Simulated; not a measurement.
## Ir$_{3}$Os: distorted cells

All numbers below come from DFT PBEsol, scalar-relativistic, plane waves, PAW.

Settings: cutoff 420 eV, Γ-centred mesh 10×10×10 on the computed 4-atom cell, Gaussian smearing of 0.10 eV; no spin polarisation.

Reference cell:

```
CELL_PARAMETERS angstrom
3.84807 0.00000 0.00000
0.00000 3.84807 0.00000
0.00000 0.00000 3.84807
ATOMIC_POSITIONS crystal
Os 0.00000 0.00000 0.00000
Ir 0.00000 0.50000 0.50000
Ir 0.50000 0.50000 0.00000
Ir 0.50000 0.00000 0.50000
```

Each variant moves atoms of this cell by the vectors given, if any (Å), and then applies a symmetric strain (tensor components, Cartesian axes). The reference cell isn't relaxed at this level. Energies are per atom at zero smearing, counted from the lowest variant. Pressure is positive in compression.

1. no strain; moves: Ir4 (0.000, 0.375, 0.000)
2. strain (xx yy zz yz xz xy, %) 2.49 3.22 2.50 0.28 0.17 0.50; moves: Os1 (0.029, 0.018, 0.013); Ir2 (0.025, 0.034, 0.059); Ir3 (-0.033, -0.052, -0.015); Ir4 (-0.021, 0.000, -0.057)
3. strain (xx yy zz yz xz xy, %) -1.70 -1.70 -0.19 0.00 0.00 0.00; moves: Ir2 (0.000, 0.000, 0.354); Ir4 (0.000, 0.000, -0.354)
4. strain (xx yy zz yz xz xy, %) 3.59 3.59 6.59 0.00 0.00 0.00

Order the variants by energy, lowest first.

2 (0.0 meV/atom), 1 (92.3 meV/atom), 4 (183.8 meV/atom), 3 (372.5 meV/atom).

Order them by pressure, highest first.

3 (34.09 GPa), 1 (6.46 GPa), 2 (-29.23 GPa), 4 (-40.93 GPa).

Spin–orbit coupling is left out, which can shift energies with elements as heavy as these.

Run times: 4 timed runs behind this (PBEsol single point; inputs of 4 atoms) needed 30 s to 2.2 min of wall time each, on one thread (processor not recorded). Launch command: `dft run input.yaml --threads 1 --pin off --max-ram 1331MiB --backend cpu --events-out ev --progress --plain --runs-dir out`. The program was a development build.
